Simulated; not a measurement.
SrTiO$_{3}$ in space group I4/mcm (No. 140; Sr on 4b, O on 4a, Ti on 4c, O on 8h) under volume change, HSE06 in a plane-wave PAW code, shape and atoms relaxed at each volume.

| V (Å³/atom) | E − E(relaxed) (meV/atom) | P (GPa) | gap on the k-mesh (eV) |
|---|---|---|---|
| 10.744 | 66.9 | 21.81 | 3.73 |
| 11.098 | 28.2 | 13.43 | 3.61 |
| 11.452 | 6.7 | 6.22 | 3.50 |
| 11.806 | 0.0 | 0.03 | 3.39 |
| 12.161 | 6.0 | -5.35 | 3.32 |
| 12.515 | 22.7 | -9.84 | 3.21 |
| 12.869 | 48.9 | -13.76 | 3.14 |

What does a third-order Birch–Murnaghan fit give for V₀, B₀ and B′?

V₀ = 11.81 Å³/atom, B₀ = 191 GPa, B′ = 4.1.

How does the gap respond to pressure near equilibrium?

dE_g/d ln V ≈ -3.3 eV, so dE_g/dP = −(dE_g/d ln V)/B₀ ≈ 17 meV/GPa (for the gap sampled on this mesh).

The workflow started from an entry of the Crystallography Open Database (COD), which files this formula under 2 space groups. It is not the phase usual at ambient conditions (space group No. 221). Symmetry was held in the HSE06 relaxation; whether a distortion lowers the energy is not shown. No spin polarisation was allowed. Scalar-relativistic: spin–orbit coupling is off unless named, which matters more the heavier the elements.

Potentials: the later of the program's two PAW sets.
